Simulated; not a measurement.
# KRb$_{2}$AlBr$_{6}$: zone-centre modes

Method: DFT PBE, scalar-relativistic, plane waves, PAW. Cutoff 420 eV, Γ-centred 4×4×4 k-points, Gaussian smearing of 0.05 eV. No spin polarisation.

The undisturbed cell (relaxed at this level; it needn't be the usual structure):

```yaml
crystal:
  lattice:
    - [0.00000, 5.66687, 5.66687]
    - [5.66687, 0.00000, 5.66687]
    - [5.66687, 5.66687, 0.00000]
  atoms:
    - { symbol: K, position: [0.50000, 0.50000, 0.50000] }
    - { symbol: Rb, position: [0.75000, 0.75000, 0.75000] }
    - { symbol: Rb, position: [0.25000, 0.25000, 0.25000] }
    - { symbol: Al, position: [0.00000, 0.00000, 0.00000] }
    - { symbol: Br, position: [0.77716, 0.22284, 0.22284] }
    - { symbol: Br, position: [0.22284, 0.22284, 0.77716] }
    - { symbol: Br, position: [0.22284, 0.77716, 0.77716] }
    - { symbol: Br, position: [0.22284, 0.77716, 0.22284] }
    - { symbol: Br, position: [0.77716, 0.22284, 0.77716] }
    - { symbol: Br, position: [0.77716, 0.77716, 0.22284] }
```

Harmonic modes by finite displacements of 0.02 Å, without the LO–TO term.

(1) At this geometry, is the structure stable against these modes?

(2) List the wavenumbers in cm⁻¹.

Results:

(1) No: 3 modes are unstable, the strongest at 32i cm⁻¹.

(2) 32i, 32i, 32i, 0, 0, 0, 13, 13, 13, 22, 22, 22, 57, 57, 57, 95, 95, 95, 95, 95, 95, 117, 117, 156, 156, 156, 179, 275, 275, 275.

Cost: 1 run of about 1.9 core-minutes, on Arm Neoverse V1 (shared hosts).